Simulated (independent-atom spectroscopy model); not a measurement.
## X-ray reflectivity of Ta / GaN

Simulated: specular X-ray reflectivity by Parratt recursion with Névot-Croce roughness and Henke factors; no beam divergence or background; θ is the grazing angle of incidence, not 2θ. Photon energy 6930.3 eV; layers from the top.

```csv
layer,density (g/cm³),thickness (nm),roughness of its top (nm)
Ta,15.11,23.8,0.6
GaN,6.15,substrate,0.52
```

(θ (°), log₁₀ R): (0.100, -0.02), (0.150, -0.02), (0.200, -0.03), (0.250, -0.04), (0.300, -0.06), (0.350, -0.07), (0.400, -0.09), (0.450, -0.12), (0.500, -0.16), (0.550, -0.27), (0.600, -0.68), (0.650, -0.85), (0.700, -1.35), (0.750, -1.39), (0.800, -1.44), (0.850, -2.02), (0.900, -1.93), (0.950, -1.83), (1.000, -2.26), (1.050, -2.62), (1.100, -2.25), (1.150, -2.35), (1.200, -2.95), (1.250, -2.94), (1.300, -2.62), (1.350, -2.80), (1.400, -3.49), (1.450, -3.29), (1.500, -3.00), (1.550, -3.20), (1.600, -3.93), (1.650, -3.68), (1.700, -3.36), (1.750, -3.54), (1.800, -4.30), (1.850, -4.11), (1.900, -3.72), (1.950, -3.86), (2.000, -4.59), (2.050, -4.59), (2.100, -4.10), (2.150, -4.17), (2.200, -4.82), (2.250, -5.15), (2.300, -4.50), (2.350, -4.49), (2.400, -5.02), (2.450, -5.81), (2.500, -4.92), (2.550, -4.82)

The reflectivity stays below one half from 0.6° on. Away from its ends the grid shows 9 minima deeper than 0.02 in log₁₀ R, and log₁₀ R is -4.8 at 2.55°.
